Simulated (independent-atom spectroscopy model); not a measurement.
Al₅HO₈: photoelectron survey

Material: Al₅HO₈, density 3.726 g/cm³ (from a DFT-relaxed cell). Peak areas are calculated for a homogeneous solid (computed cross sections, dipole angular factors, TPP-2M paths, tabulated binding energies of the elements, no chemical shifts). The TPP-2M gap parameter is set to 0, which shortens the paths if the solid is an insulator. Listed are full shells bound by more than 14 eV, with kinetic energy above 150 eV and area above 1 % of the strongest (a doublet is listed only if both partners pass the cuts on binding and kinetic energy, and then whole if its stronger partner passes 1 %); Auger lines and the 2s levels of N, O and F are left out, and shallow levels are bands in real solids.

Conditions: photon energy 1253.6 eV, 54.7° between source and analyser.

```
binding energy (eV)  assignment  relative intensity
               72.6       Al 2p                18.2
              117.8       Al 2s                21.2
              532.0        O 1s               100.0
```

No peak is listed for H: its lines are not excited, lie outside the range or fall under the cut.
